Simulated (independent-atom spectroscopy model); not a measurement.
Calculated thin-foil intensities (RBEB ionisation, xraylib yields and rates) for an ideal detector. Only a fixed set of main lines is modelled (Kα, Kβ; from Sc Lℓ, Lη, Lα, Lβ1-4,6,15, Lγ1-3; from Gd Mα and Mβ, which are rough), and Siegbahn partners within 80 eV are merged at their weighted mean. Lines under 0.5 % are left out. Conditions: 80 keV beam, spectrum up to 20 keV.

Question: Every element of the compound shows at least one peak. Which elements are present, and in what ratio?

| energy (keV) | relative intensity |
| --- | --- |
| 0.277 | 24.1 |
| 0.678 | 8.8 |
| 0.693 | 2.3 |
| 0.776 | 99.8 |
| 0.791 | 28.5 |
| 0.866 | 5.5 |
| 6.925 | 100.0 |
| 7.649 | 13.5 |

In this model the signal per atom, relative to the largest, is 0.482 for the peak at 0.277, 1.00 for the peak at 6.925.

Answer: Co₂C. Assignments: 0.277 C Kα1,2, 0.678 Co Lℓ, 0.693 Co Lη, 0.776 Co Lα1,2, 0.791 Co Lβ1, 0.866 Co Lβ3,4, 6.925 Co Kα1,2, 7.649 Co Kβ1,3. Intensity over signal per atom gives C 24.1/0.482 ≈ 50, Co 100.0/1.00 ≈ 100, in the ratio 1 : 2.
